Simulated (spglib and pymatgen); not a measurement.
## BaGaSiH structure problem

```
CELL_PARAMETERS angstrom
      4.27715     0.00000     0.00000
     -2.13858     3.70412     0.00000
      0.00000     0.00000     5.28470
ATOMIC_POSITIONS crystal
  Ba 0.00000 0.00000 0.00095
  Ga 0.66667 0.33333 0.54272
  Si 0.33333 0.66667 0.45864
  H  0.66667 0.33333 0.87139
```

Problem. Compute the reciprocal basis b1, b2, b3 (a_i·b_j = 2π δ_ij).

Solution. rows in 1/Å:
```
1.4690  0.8481  0.0000
0.0000  1.6963  0.0000
0.0000  0.0000  1.1889
```

Zone volume 2.963 Å⁻³.

Problem. How many irreducible k-points remain of a Γ-centred 12×12×6 mesh, with time reversal?

Solution. 100 of 864.

Coordinates from mp-1008506 of the Materials Project (computed, not measured). By spglib and pymatgen, symprec 0.01 Å.
